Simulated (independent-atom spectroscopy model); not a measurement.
X-ray reflectivity of BN / Cu / Ir / Nb / MgO

Simulated: specular X-ray reflectivity by Parratt recursion with Névot-Croce roughness and Henke factors; no beam divergence or background; θ is the grazing angle of incidence, not 2θ. Photon energy 10000 eV; layers from the top.

| layer | density (g/cm³) | thickness (nm) | roughness of its top (nm) |
| --- | --- | --- | --- |
| BN | 1.94 | 6.66 | 0.58 |
| Cu | 8.79 | 5.15 | 0.95 |
| Ir | 21.15 | 5.27 | 0.14 |
| Nb | 7.53 | 3.4 | 0.25 |
| MgO | 3.58 | substrate | 0.69 |

(θ (°), log₁₀ R): (0.090, -0.01), (0.130, -0.02), (0.170, -0.03), (0.210, -0.05), (0.250, -0.08), (0.290, -0.14), (0.330, -0.23), (0.370, -0.33), (0.410, -0.46), (0.450, -0.68), (0.490, -1.00), (0.530, -1.22), (0.570, -1.26), (0.610, -1.32), (0.650, -1.48), (0.690, -1.76), (0.730, -2.17), (0.770, -2.77), (0.810, -3.77), (0.850, -3.91), (0.890, -3.05), (0.930, -2.70), (0.970, -2.56), (1.010, -2.57), (1.050, -2.65), (1.090, -2.72), (1.130, -2.73), (1.170, -2.76), (1.210, -2.87), (1.250, -3.08), (1.290, -3.40), (1.330, -3.80), (1.370, -4.33), (1.410, -5.25), (1.450, -5.07), (1.490, -4.28), (1.530, -3.93), (1.570, -3.75), (1.610, -3.68), (1.650, -3.66), (1.690, -3.64), (1.730, -3.63), (1.770, -3.65), (1.810, -3.70), (1.850, -3.81), (1.890, -3.98), (1.930, -4.19), (1.970, -4.45), (2.010, -4.81), (2.050, -5.42)

The reflectivity stays below one half from 0.37° on. Away from its ends the grid shows 2 minima deeper than 0.02 in log₁₀ R, and log₁₀ R is -5.4 at 2.05°.
